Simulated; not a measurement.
SnO (CsCl type, space group No. 221) under volume change, the unnamed program at the HSE06 level (PAW), scaled uniformly.

| V (Å³/atom) | E − E(relaxed) (meV/atom) | P (GPa) |
|---|---|---|
| 13.472 | 50.6 | 13.30 |
| 13.916 | 21.2 | 8.10 |
| 14.360 | [?] | [?] |
| 14.804 | 0.0 | -0.01 |
| 15.248 | 4.4 | -3.14 |
| 15.692 | 17.0 | -5.80 |
| 16.136 | [?] | [?] |

Problem. What belongs in the gaps?

Solution. 
- 14.360, E − E(relaxed) (meV/atom): 5.0
- 14.360, P (GPa): 3.71
- 16.136, E − E(relaxed) (meV/atom): 36.2
- 16.136, P (GPa): -8.05

Problem. What does a third-order Birch–Murnaghan fit give for V₀, B₀ and B′?

Solution. V₀ = 14.80 Å³/atom, B₀ = 114 GPa, B′ = 4.6.

Space group Pm-3m (CsCl type). A made-up cell: these elements were put on the sites of a structure type; neither database checked (COD, Materials Project) lists it. It is not the phase usual at ambient conditions (space group No. 129). The HSE06 relaxation kept the symmetry of its start; whether a distortion lowers the energy is not shown. Scalar-relativistic: spin–orbit coupling is off unless named, which matters more the heavier the elements.

Potentials: the later of the program's two PAW sets.
